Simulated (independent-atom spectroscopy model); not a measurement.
**Electron backscattering and penetration of Ti₃H₃Au**

Material: Ti₃H₃Au, density 7.786 g/cm³ (from a DFT-relaxed cell). Monte Carlo simulation with 6000 electron tracks, free-atom Dirac elastic cross sections and the Joy-Luo stopping power; no straggling, secondaries or channelling.

Beam tilt 0° from the normal.

```
beam (keV)  backscatter coefficient  mean exit energy / beam energy  depth holding 99 % of tracks (nm)  median deposition depth (nm)  radius holding 90 % of exits (nm)
         2                     0.34                            0.70                                 39                            11                                 17
         3                     0.35                            0.71                                 67                            20                                 32
        30                     0.39                            0.74                               2400                           710                               1300
```

Run: 1.2 s of CPU time on 1 thread of Intel(R) Xeon(R) Processor @ 2.60GHz (shared host), peak memory 0.87 GiB.
